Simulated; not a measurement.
Input file for the program:

Input:
```yaml
crystal:
  lattice:
    - [2.012710275, -8.0968049741, 0.0]
    - [2.012710275, 8.0968049741, 0.0]
    - [0.0, 0.0, 3.9527651989]
  atoms:
    - { symbol: Y, position: [0.8914009546, 0.1085990454, 0.75] }
    - { symbol: Y, position: [0.1085990454, 0.8914009546, 0.25] }
    - { symbol: Co, position: [0.6793874908, 0.3206125092, 0.75] }
    - { symbol: Co, position: [0.3206125092, 0.6793874908, 0.25] }
    - { symbol: Si, position: [0.5433362057, 0.4566637943, 0.75] }
    - { symbol: Si, position: [0.4566637943, 0.5433362057, 0.25] }
    - { symbol: Si, position: [0.2498587148, 0.7501412852, 0.75] }
    - { symbol: Si, position: [0.7501412852, 0.2498587148, 0.25] }
kpoints:
  mp_grid: { grid: [11, 11, 10] }
  band_path:
    path:
      - [[0.0, 0.0, 0.0], [-0.5, 0.5, 0.0], [-0.2654481038, 0.7345518962, 0.0]]  # Γ-Y-C_0
      - [[0.2654481038, 0.2654481038, 0.0], [0.0, 0.0, 0.0], [0.0, 0.0, 0.5], [0.2654481038, 0.2654481038, 0.5]]  # Σ_0-Γ-Z-A_0
      - [[-0.2654481038, 0.7345518962, 0.5], [-0.5, 0.5, 0.5], [-0.5, 0.5, 0.0]]  # E_0-T-Y
      - [[0.0, 0.0, 0.0], [0.0, 0.5, 0.0], [0.0, 0.5, 0.5], [0.0, 0.0, 0.5], [-0.5, 0.5, 0.5]]  # Γ-S-R-Z-T
    npoints: 10
hamiltonian:
  xc: r2scan
  pseudopotentials: { kind: paw }
scf:
  n_extra_bands: 16
  convergence: { dr2_threshold: 0.0000000001 }
  occupations: { method: gaussian, width: 0.05 }
checkpoint: { write: metal.run }
output:
  forces: true
  stress: true
  eigenvalues: true
  cutoff_correction: 700 eV
  dos:
    e_range: [-15.0, 12.0]
    de: 0.05
    nscf_kmesh: { grid: [16, 16, 16] }
    projected: { site_lists: { cell: [Co, Si, Y] } }
```

Output (shortened):

```
basis.fft_grid_basis auto: the FFT boxes are laid along the combinations [[1, 1, 0], [0, 1, 0], [0, 0, 1]] of the cell's own vectors, 4.025, 8.343 and 3.953 Å …
Pseudopotential: Y, paw, valence charge 11
Pseudopotential: Co, paw, valence charge 17
Pseudopotential: Si, paw, valence charge 4
Functional definition: r2SCAN
Crystal: 8 atoms, lattice volume = 128.833 Å³
Basis set: ecut = 500 eV, 3285 PW (Γ), FFT grids on a1+a2, a2, a3, exchange–correlation on 120×256×120 points (64 copies of the dense FFT grid, shifted against one another)
Bands: 52, of which v1, the nominal top of the filled ones, is band 36 counted from 1 (35 counted from 0)
Symmetry: 8 space group operations
Space group: Cmcm (ITA 63), of the structure as read, at distance tolerance 5.1e-5 Å
k-points: 216 of 1210
SCF iter   1: F=—  HF=-20544.766524 eV  |F-HF|=—  |Δ(HF+E_count)|=         —  Δρ=3.12e-2  dr2=1.41e0  dr2_τ=1.43e-1  ethr=1.77e-3  ⟨swp⟩=5.6  Hψ=45629  notcnv=0  defer=673
preconditioner: auto → Kerker (q_TF=auto, 2.476 Å⁻¹)
SCF iter   2: F=—  HF=-20545.089107 eV  |F-HF|=—  |Δ(HF+E_count)|=   3.23e-1  Δρ=5.29e-2  dr2=2.38e0  dr2_τ=1.92e-2  ethr=1.77e-3  ⟨swp⟩=2.1  Hψ=16858  notcnv=0  defer=2037
SCF iter   3: F=—  HF=-20544.903610 eV  |F-HF|=—  |Δ(HF+E_count)|=   1.85e-1  Δρ=1.72e-2  dr2=2.24e-1  dr2_τ=3.38e-2  ethr=1.77e-3  ⟨swp⟩=2.0  Hψ=12698  notcnv=0  defer=2037
SCF iter   4: F=—  HF=-20544.874382 eV  |F-HF|=—  |Δ(HF+E_count)|=   2.92e-2  Δρ=8.20e-3  dr2=7.60e-2  dr2_τ=2.06e-3  ethr=3.11e-4  ⟨swp⟩=2.1  Hψ=16344  notcnv=0  defer=2030
SCF iter   5: F=—  HF=-20544.872120 eV  |F-HF|=—  |Δ(HF+E_count)|=   2.26e-3  Δρ=1.40e-3  dr2=3.53e-3  dr2_τ=7.89e-5  ethr=1.06e-4  ⟨swp⟩=2.0  Hψ=11401  notcnv=0  defer=2030
SCF iter   6: F=—  HF=-20544.872099 eV  |F-HF|=—  |Δ(HF+E_count)|=   2.12e-5  Δρ=1.50e-3  dr2=3.15e-3  dr2_τ=3.46e-5  ethr=4.91e-6  ⟨swp⟩=2.0  Hψ=13319  notcnv=0  defer=2030
SCF iter   7: F=—  HF=-20544.871979 eV  |F-HF|=—  |Δ(HF+E_count)|=   1.20e-4  Δρ=3.33e-4  dr2=1.34e-4  dr2_τ=4.79e-6  ethr=4.37e-6  ⟨swp⟩=1.3  Hψ=9282  notcnv=0  defer=2030
SCF iter   8: F=—  HF=-20544.871979 eV  |F-HF|=—  |Δ(HF+E_count)|=   5.05e-8  Δρ=1.36e-4  dr2=1.73e-5  dr2_τ=3.04e-7  ethr=1.87e-7  ⟨swp⟩=2.0  Hψ=11659  notcnv=0  defer=2030
SCF iter  14: F=-20544.871979 eV  HF=-20544.871979 eV  |F-HF|=3.64e-12  |Δ(HF+E_count)|=  7.28e-12  Δρ=3.72e-8  dr2=2.31e-12  dr2_τ=1.07e-13  ethr=1.00e-12  ⟨swp⟩=3.0  Hψ=33142  notcnv=0
SCF 1 converged in 14 iterations: F = -20544.871979 eV  dr2 = 2.31e-12
NSCF: frozen V_eff on 114 k-points
NSCF: frozen V_eff on 657 k-points
SCF converged after 14 iterations
Free energy (F): -20544.871979 eV
Harris-Foulkes:  -20544.871979 eV  (|F-HF|=3.64e-12)
Internal energy: -20544.868526 eV  (E = F + TS)
E sigma→0 (E₀):  -20544.870253 eV
Entropy (-TS):   -0.003453 eV (-0.432 meV/atom)
Estimated correction to a cutoff of 700 eV: -0.008309 eV
Fermi energy:    12.517163 eV
--- Per-component energies (eV) ---
  E_band       = -805.451253
  E_kinetic    = 1704.701403
  E_local      = -10312.668084  (includes V_loc(G=0)·N_el)
  E_nonlocal   = 1110.838076
  E_hartree    = 4441.101230
  E_xc         = -867.251801
  E_vxc        = -1118.758913  (∫ρ·V_xc dr)
  E_paw        = -10813.675198  (= ΣΔE_a)
  E_vpaw       = -1134.736271  (= ΣTr[D̂ρ^β])
  E_aug_tail   = 0.000092  (compensation charges beyond the density's cutoff)
  E_vtau       = 62.970071  (kinetic-family band-sum trace: ∫τ·v_τ [+ j·A + Jᵃ·Aᵃ] dr)
  E_ewald      = -5806.710193
  E_core_change = -1.204051  (= ΣΔE_core)
  E_smearing   = -0.003453  (= −TS)
  E_closure    =  0.000000  (closes the sum)
  Σ components = -20544.871979   (vs F -20544.871979, Δ=0.00e0)
  [band-id]    e_kinetic+e_local+e_nonlocal+2·e_hartree+e_vxc+e_vpaw+e_augmentation_tail+e_vtau = -805.451166   (vs E_band -805.451253, Δ=8.76e-5)
--- Forces (eV/Å), atoms counted from 1 ---
  atom   1  Y      0.00000000    -0.00173940     0.00000000
  atom   2  Y      0.00000000     0.00173940     0.00000000
  atom   3  Co     0.00000000    -0.00043158     0.00000000
  atom   4  Co     0.00000000     0.00043158     0.00000000
  atom   5  Si     0.00000000     0.00061794     0.00000000
  atom   6  Si     0.00000000    -0.00061794     0.00000000
  atom   7  Si     0.00000000     0.00060593     0.00000000
  atom   8  Si     0.00000000    -0.00060593     0.00000000
  max |Σ_I F_I| component: 2.17e-19 eV/Å
--- Stress (GPa, compression-positive) ---
       -0.006896       0.000000       0.000000
        0.000000       0.009734       0.000000
        0.000000       0.000000      -0.009409
  P = ⅓ Tr σ = -0.0022 GPa (-0.022 kbar)
--- Band table (eV; the first three rows and the last of 216) ---
  k-point 0: bands = ["-85.3768", "-85.3767", "-47.3106", "-47.3088", "-47.2127", "-47.2115", "-47.2100", "-47.2087", "-31.2042", "-31.1982", "-10.7457", "-10.6286", "-10.5522", "-10.5382", "-10.5096", "-10.4882", "0.5157", "1.9160", "5.0177", "7.0274", …
  k-point 1: bands = ["-85.3768", "-85.3767", "-47.3106", "-47.3088", "-47.2128", "-47.2116", "-47.2099", "-47.2087", "-31.2033", "-31.1976", "-10.7407", "-10.6300", "-10.5504", "-10.5371", "-10.5236", "-10.5041", "0.6203", "1.9950", "5.0992", "6.6451", …
  k-point 2: bands = ["-85.3768", "-85.3767", "-47.3104", "-47.3089", "-47.2129", "-47.2119", "-47.2098", "-47.2088", "-31.2010", "-31.1961", "-10.7270", "-10.6355", "-10.5587", "-10.5455", "-10.5454", "-10.5342", "0.9289", "2.2321", "5.2403", "5.8912", …
  k-point 215: bands = ["-85.3767", "-85.3767", "-47.3096", "-47.3096", "-47.2129", "-47.2129", "-47.2093", "-47.2093", "-31.1937", "-31.1937", "-10.6969", "-10.6969", "-10.6235", "-10.6235", "-10.5296", "-10.5296", "3.0109", "3.0109", "3.6747", "3.6747", …
```

Cost: about 9 core-minutes (a rough figure) on shared cores.

The first step of the workflow began from a Materials Project structure, measured or hypothetical; the Crystallography Open Database copy checked does not list it. Its standing as an ambient phase is unchecked. The cell was relaxed with r²SCAN under the symmetry of its start; its stability against distortions is not shown here. No spin polarisation was allowed. Spin–orbit coupling is left out wherever it is not named.

Potentials: the later of the program's two PAW sets.

The program is a plane-wave DFT code.
